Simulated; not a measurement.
hypothetical GaN (CsCl type)

```
GaN
1.0
    2.74249     0.00000     0.00000
    0.00000     2.74249     0.00000
    0.00000     0.00000     2.74249
Ga N
1 1
Direct
  0.00000   0.00000   0.00000
  0.50000   0.50000   0.50000
```

The volume is varied about the relaxed value V₀ at fixed cell shape. Symmetry pins the atoms to their sites.

All values below come from PBE (plane waves to 420 eV, PAW, scalar-relativistic). k mesh 17×17×17 (Γ-centred), Fermi-Dirac smearing 0.05 eV. Energies are smeared free energies. Stress and pressure are positive under compression. GaN was placed on the CsCl prototype; in this space group it isn't among the measured cells at hand, so it is a hypothetical phase, unless it forms under other conditions; the measured ambient cells at hand have space group No. 186 or 216. GaN was relaxed with its symmetry unable to fall. ΔE is measured from the relaxed starting cell. The last digit holds for this mesh only.

| V (Å³/atom) | ΔE (meV/atom) |
|---|---|
| 8.663 | 167.7 |
| 8.993 | 100.1 |
| 9.323 | 52.7 |
| 9.653 | 22.0 |
| 9.983 | 5.2 |
| 10.313 | 0.0 |
| 10.643 | 4.6 |
| 10.974 | 17.5 |
| 11.304 | withheld |
| 11.634 | 62.3 |
| 11.964 | 92.0 |

Task: Fit a third-order Birch-Murnaghan form (E₀, V₀, B₀, B₀′ free) to the given rows and predict ΔE at V = 11.304.

Result: Least squares on the 10 given rows: ΔE = E₀ + (9V₀B₀/16)·y²·[2 + (B₀′ − 4)y], y = (V₀/V)^(2/3) − 1, with V₀ = 10.312 Å³/atom, B₀ = 147.1 GPa (160.2 GPa = 1 eV/Å³; the term in eV is multiplied by 1000), B₀′ = 4.60, E₀ = 0.08 meV/atom; root-mean-square residual 0.07 meV/atom. At 11.304 the fit gives 37.0 meV/atom; the calculation gives 37.1 meV/atom, so the interpolation is off by -0.1 (-0.3 %). For the pressure the fit gives -10.9 GPa against the computed -11.0 GPa.

(Under strain, the slope of the energy per volume gives the stress and its curvature an elastic modulus.)
